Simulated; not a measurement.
Is this Cs3LaF2 stable against decomposition?

The calculation used an electronic-structure code, DFT PBE, scalar-relativistic, plane waves, PAW. All cells share a 420 eV cutoff and Γ-centred k meshes spaced at most about 0.3 Å⁻¹ (about 0.25 or finer for metals, 2π included). No spin polarisation.

The zero of energy is the elements' standard structures at the same level (F₂ as a molecule); no fitted shifts are applied.

All energies are static (0 K, no zero-point motion).

The competitors are the elements and 3 reference phases of this chemical system (from databases or known types, among them LaF2, LaF3), relaxed at the same level; some compounds that the Crystallography Open Database lists aren't among them, so the margin is a lower bound.

The candidate was reached from: AlSi3W2 type (P4mm).

```cif
data_structure
_symmetry_space_group_name_H-M 'P 1'
_symmetry_Int_Tables_number 1
_cell_length_a 3.8388
_cell_length_b 3.8388
_cell_length_c 16.0284
_cell_angle_alpha 90.000
_cell_angle_beta 90.000
_cell_angle_gamma 90.000
_cell_volume 236.20
loop_
_atom_site_label
_atom_site_type_symbol
_atom_site_fract_x
_atom_site_fract_y
_atom_site_fract_z
_atom_site_occupancy
Cs1 Cs 0.00000 0.00000 0.64525 1
Cs2 Cs 0.00000 0.00000 0.41171 1
Cs3 Cs 0.50000 0.50000 0.89422 1
La1 La 0.50000 0.50000 0.16695 1
F1 F 0.00000 0.00000 0.81911 1
F2 F 0.50000 0.50000 0.56275 1
```

Task: Into what would it decompose?

Result: Its formation energy is -1.429 eV/atom. The lowest competing mixture at this composition is this:

```
phase      space group             source  share of atoms  ΔE_f (eV/atom)
   Cs                -            element          0.5000         -0.0025
   La                -            element          0.0556           0.000
 LaF3  P-3c1 (No. 165)  Materials Project          0.4444          -4.139
```

The lowest database cell of Cs (-0.0025) lies slightly below the reference, hence the non-zero entry.

The mixture lies at -1.841 eV/atom, and the candidate lies at least 0.41 eV/atom above it. The candidate matches no cell in the subsets of the Crystallography Open Database and the Materials Project at hand. The margin is far too high for a likely synthesis.
